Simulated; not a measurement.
# TeSe₂: computed properties

These are results of an electronic-structure code, DFT PBE+D3(BJ), scalar-relativistic, plane waves, PAW, not measurements.

Cutoff 420 eV; k points 10×10×8 on the computed 3-atom cell (Γ-centred); Gaussian smearing, width 0.02 eV; no spin polarisation.

The structure is relaxed at this level of theory with its symmetry kept. Whether it is the stable form of this composition wasn't checked.

```yaml
crystal:
  lattice:
    - [3.59427, -2.03725, 0.00518]
    - [3.59427, 2.03725, 0.00518]
    - [-0.12341, 0.00000, 5.42147]
  atoms:
    - { symbol: Te, position: [0.72030, 0.27970, 0.50000] }
    - { symbol: Se, position: [0.01390, 0.73420, 0.83710] }
    - { symbol: Se, position: [0.26580, 0.98610, 0.16290] }
```

**Question.** Kohn–Sham band gap?

**Answer.** 0.19 eV, indirect from (0.333, -0.359, -0.464) to (0.337, -0.337, 0.500).

**Question.** Löwdin character of the top 1 eV of the valence band?

**Answer.** Se 4p 57 %, Te 5p 36 %.

**Question.** Löwdin character of the lowest 1 eV of the conduction band?

**Answer.** Se 4p 55 %, Te 5p 36 %, unprojected 4 %.

**Question.** Electron masses at the edge by Cartesian direction of the standard setting (m_e; degenerate bands sorted by energy; no spin-orbit coupling)?

**Answer.** x: 0.037; y: 0.077; z: 0.060.

**Question.** Hole masses at the edge by Cartesian direction of the standard setting (m_e; degenerate bands sorted by energy; no spin-orbit coupling)?

**Answer.** x: 0.054; y: 0.26; z: 0.12.

**Question.** Bader charges (e)?

**Answer.** Te (1 in the cell) 0.40, Se (2 in the cell) -0.20.

Spin-orbit coupling is left out, which matters for the bands of heavy elements.

Cost: 3 runs of about 6.5 core-minutes in all, on Arm Neoverse V1 (shared hosts).